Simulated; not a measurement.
Data:

PbI₂ (space group R-3m)

```cif
data_I2Pb
_chemical_formula_sum 'Pb1 I2'
_space_group_name_H-M_alt 'P 1'
_space_group_IT_number 1
_cell_length_a 7.56774
_cell_length_b 7.56774
_cell_length_c 7.56774
_cell_angle_alpha 35.079
_cell_angle_beta 35.079
_cell_angle_gamma 35.079
loop_
_space_group_symop_operation_xyz
  'x, y, z'
loop_
_atom_site_label
_atom_site_type_symbol
_atom_site_fract_x
_atom_site_fract_y
_atom_site_fract_z
_atom_site_occupancy
Pb1 Pb 0.00000 0.00000 0.00000 1
I1 I 0.75501 0.75501 0.75501 1
I2 I 0.24499 0.24499 0.24499 1
```

E(V) scan at fixed shape, V₀ the volume above. The atoms relax within the cell's symmetry.

The numbers are results of r2SCAN+rVV10 (plane waves to 500 eV, PAW, scalar-relativistic), not measurements. k mesh 9×9×9 (Γ-centred), Fermi-Dirac smearing 0.05 eV. The energy includes the smearing's −TS. Stress and pressure are positive under compression. With the shape held, the modulus is that of even scaling; a crystal free to change shape is softer. PbI2 was relaxed with its symmetry unable to fall. Spin-orbit coupling is left out, though I and Pb are heavy. The zero of ΔE is the relaxed starting cell.

The scan covers V/V₀ from 0.900 to 1.100 in 11 points.

**Question.** What is ΔE at V/V₀ = 0.900?

**Answer.** 25.2 meV/atom.

**Question.** What pressure does the cell carry at V/V₀ = 0.900?

**Answer.** 2.18 GPa.

**Question.** What is ΔE at V/V₀ = 1.100?

**Answer.** 14.8 meV/atom.

(A scan under strain: stresses follow from slopes of the energy per volume, elastic moduli from its curvatures.)
